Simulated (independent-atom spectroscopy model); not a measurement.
RbBaPS₄: neutron scattering length density

Material: RbBaPS₄, density 3.101 g/cm³ (from a DFT-relaxed cell). Calculated from tabulated bound coherent scattering lengths (real part) and cross sections, with absorption scaled as 1/v; nuclear scattering only.

Input settings:

```yaml
task: "neutron"
elements: ["Rb", "Ba", "P", "S"]
counts: [1, 1, 1, 4]
density: 3.101   # g/cm^3
wavelength: 4.75   # A
hydrogen: "none present"
```

Wavelength 4.75 Å.

```
Scattering length density                                : 1.40 × 10⁻⁶ Å⁻²
Critical q                                               : 0.00839 Å⁻¹
Absorption coefficient                                   : 0.0487 cm⁻¹
Incoherent coefficient                                   : 0.00334 cm⁻¹
N × coherent cross section (no crystal structure)        : 0.0828 cm⁻¹
1/e length, absorption and incoherent                    : 192 mm
X-ray scattering length density at Cu Kα (rₑNΣf₁, Henke) : 23.7 × 10⁻⁶ Å⁻²
```
